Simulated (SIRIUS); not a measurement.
Band structure of SiC (P6_3mc, 12 atoms in the cell; from Materials Project mp-7631).

```
SiC
1.0
    3.07662     0.00000     0.00000
   -1.53831     2.66443     0.00000
    0.00000     0.00000    15.09808
Si C
6 6
Cartesian
  0.00000   1.77629  12.57655
  1.53831   0.88814   5.02751
  1.53831   0.88814  10.06287
  0.00000   1.77629   2.51383
  0.00000   0.00000   7.54496
  0.00000   0.00000  15.09400
  0.00000   0.00000  13.20131
  0.00000   0.00000   5.65227
  0.00000   1.77629  10.68944
  1.53831   0.88814   3.14040
  1.53831   0.88814   8.17591
  0.00000   1.77629   0.62687
```

Computed with LDA (PW92), GBRV LDA ultrasoft pseudopotentials (plane waves; SIRIUS 7.12.0).

Settings: parameters.ngridk = 6 6 2; parameters.xc_functionals = [XC_LDA_X, XC_LDA_C_PW]; parameters.gk_cutoff = 6.325 1/bohr; parameters.pw_cutoff = 14.143 1/bohr; parameters.smearing = gaussian; parameters.smearing_width = 0.0001 Ha; potentials = GBRV LDA ultrasoft pseudopotentials; parameters.electronic_structure_method = pseudopotential; parameters.num_bands = 29; parameters.num_mag_dims = 0; parameters.num_dft_iter = 100; parameters.energy_tol = 1e-07 Ha; parameters.density_tol = 1e-06; mixer.type = anderson.

The structure comes from a collection of computed structures, made at another level of theory; the collection holds predicted forms beside known ones.

Question: Predict the gap along the standard path and the places of the band edges.

Answer: The gap along the path is 1.98 eV, from Γ to M; the smallest direct gap on it is 3.09 eV.

Points are given in units of this cell's reciprocal vectors. Levels in eV from the top of the valence band on the path, bands 21 to 28:
| point | 21 | 22 | 23 | 24 | 25 | 26 | 27 | 28 |
|---|---|---|---|---|---|---|---|---|
| Γ (0 0 0) | -0.30 | -0.04 | 0.00 | 0.00 | 5.16 | 5.33 | 5.74 | 6.26 |
| M (0.5 0 0) | -1.82 | -1.79 | -1.67 | -1.10 | 1.98 | 2.16 | 3.14 | 3.85 |
| K (0.333 0.333 0) | -3.18 | -2.22 | -2.08 | -2.08 | 3.40 | 3.40 | 3.71 | 5.01 |
| A (0 0 0.5) | -0.10 | -0.10 | -0.10 | -0.10 | 5.23 | 5.23 | 5.97 | 5.97 |
| L (0.5 0 0.5) | -1.72 | -1.72 | -1.31 | -1.31 | 2.02 | 2.02 | 3.36 | 3.36 |
| H (0.333 0.333 0.5) | -2.65 | -2.65 | -2.27 | -2.27 | 3.59 | 3.59 | 4.28 | 4.28 |
